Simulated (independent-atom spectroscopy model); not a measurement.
**Sr₂ZrGeO₆: calculated X-ray and electron spectroscopy data**

Density 5.59 g/cm³ (from a DFT-relaxed cell); formula mass 435 g/mol; mass fractions Sr 40.3 %, Zr 21.0 %, Ge 16.7 %, O 22.1 %.

**Photoelectron survey.** Peak areas are calculated for a homogeneous solid (computed cross sections, dipole angular factors, TPP-2M paths, tabulated binding energies of the elements, no chemical shifts). The TPP-2M gap parameter is set to 0, which shortens the paths if the solid is an insulator. At this photon energy non-dipole terms are ignored and TPP-2M is extrapolated. Listed are full shells bound by more than 14 eV, with kinetic energy above 150 eV and area above 1 % of the strongest (a doublet is listed only if both partners pass the cuts on binding and kinetic energy, and then whole if its stronger partner passes 1 %); Auger lines and the 2s levels of N, O and F are left out, and shallow levels are bands in real solids.

Conditions: photon energy 5414.7 eV, 54.7° between source and analyser.

```tsv
binding energy (eV)	assignment	relative intensity
20.1	Sr 4p3/2	2.3
21.6	Sr 4p1/2	1.2
27.1	Zr 4p3/2	1.6
28.5	Zr 4p1/2	0.90
38.9	Sr 4s	2.5
50.6	Zr 4s	1.6
120.8	Ge 3p3/2	4.1
124.9	Ge 3p1/2	2.2
134.2	Sr 3d5/2	3.2
136.0	Sr 3d3/2	2.3
178.8	Zr 3d5/2	2.4
180.1	Ge 3s	4.8
181.1	Zr 3d3/2	1.7
270.0	Sr 3p3/2	18.7
280.3	Sr 3p1/2	10.2
329.8	Zr 3p3/2	11.8
343.5	Zr 3p1/2	6.5
358.7	Sr 3s	16.3
430.3	Zr 3s	9.4
532.0	O 1s	20.7
1217.0	Ge 2p3/2	26.5
1248.1	Ge 2p1/2	14.3
1414.6	Ge 2s	25.3
1940.0	Sr 2p3/2	100.0
2007.0	Sr 2p1/2	54.0
2216.0	Sr 2s	64.0
2223.0	Zr 2p3/2	58.4
2307.0	Zr 2p1/2	31.5
2532.0	Zr 2s	33.0
```

**Photon attenuation.** Computed as the mass-weighted sum of elemental attenuation coefficients from the Elam tables.

| hν (keV) | μ/ρ (cm²/g) | half-value layer (mm) | photo (%) | coherent (%) | incoherent (%) |
| --- | --- | --- | --- | --- | --- |
| 8.048 | 87.39 | 0.0142 | 97.7 | 2.3 | 0.1 |
| 9.79 | 51.25 | 0.0242 | 96.7 | 3.2 | 0.2 |
| 10 | 48.38 | 0.0256 | 96.5 | 3.3 | 0.2 |
| 15 | 29.21 | 0.0424 | 96.3 | 3.4 | 0.3 |
| 20 | 48.14 | 0.0258 | 98.4 | 1.4 | 0.2 |
| 48.8 | 4.312 | 0.288 | 92.9 | 4.1 | 3.0 |
| 72.8 | 1.471 | 0.843 | 85.2 | 6.0 | 8.8 |
| 80 | 1.153 | 1.08 | 82.4 | 6.6 | 11.1 |
| 200 | 0.1842 | 6.73 | 34.0 | 7.8 | 58.2 |
| 661.7 | 0.07304 | 17.0 | 3.3 | 1.9 | 94.8 |
